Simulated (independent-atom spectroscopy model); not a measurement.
Angle-resolved photoemission from 0.43 nm ZnSe on MgO

Calculated: angle-resolved photoelectron peak ratio of a uniform film on a substrate, with effective attenuation lengths from TPP-2M inelastic mean free paths (nominal band gaps) corrected for elastic scattering by the single-scattering albedo, Dirac-Hartree-Slater cross sections, magic-angle geometry in the dipole approximation. Angles are from the surface normal. Film ZnSe (5.24 g/cm³) on MgO (3.58 g/cm³), photon energy 1253.6 eV, peaks Zn 2p3/2 (film) and O 1s (substrate).

Attenuation lengths: 0.558 nm for the film peak in the film, 1.23 nm for the substrate peak in the film and 1.59 nm in the substrate.

The ratio is R = R∞·[1 − exp(−d/(L_f cos θ))]/exp(−d/(L_s cos θ)), with L_f and L_s the first two lengths and R∞ = 0.9059 the ratio of the bulk signals, which holds the third.

| emission angle (°) | film/substrate ratio |
| --- | --- |
| 0 | 0.690 |
| 10 | 0.701 |
| 20 | 0.735 |
| 30 | 0.799 |
| 40 | 0.906 |
| 45 | 0.985 |
| 50 | 1.09 |
| 55 | 1.23 |
